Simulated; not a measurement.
CuI (nearly zinc blende, Pc), r²SCAN (plane waves, PAW). The conduction-band minimum lies at Γ, with 1 equivalent valley. Second derivatives d²E/dk² of the lowest band at one valley (eV·Å²), along Cartesian directions:

```tsv
direction	d²E/dk²
[100]	41.94
[010]	41.94
[001]	41.97
[110]	41.97
[101]	41.95
[011]	41.93
```

Find the principal effective masses, the density-of-states mass and the conductivity mass.

Off-diagonal terms follow from H_xy = H[110] − (H_xx + H_yy)/2, and m*/mₑ = 7.620 eV·Å² over each eigenvalue: 0.18, 0.18, 0.18. One valley's DOS mass (m₁m₂m₃)^(1/3) = 0.18, conductivity mass 3/(Σ 1/mᵢ) = 0.18 mₑ.

What effective density of states Nc follows at 300 K for parabolic valleys?

Nc = 2.509e19 × 1 × (0.18)^(3/2) ≈ 1.9e18 cm⁻³.

The cell lies within 0.08 Å of space group F-43m (zinc blende), so the lower symmetry may be a remainder of the relaxation. The cell was relaxed with r²SCAN under the symmetry of its start. No spin polarisation was allowed. Scalar-relativistic: spin–orbit coupling is off unless named, which matters more the heavier the elements.

Potentials: the later of the program's two PAW sets.

Edges and masses are those of Kohn–Sham bands, whose gap is no quasiparticle gap.
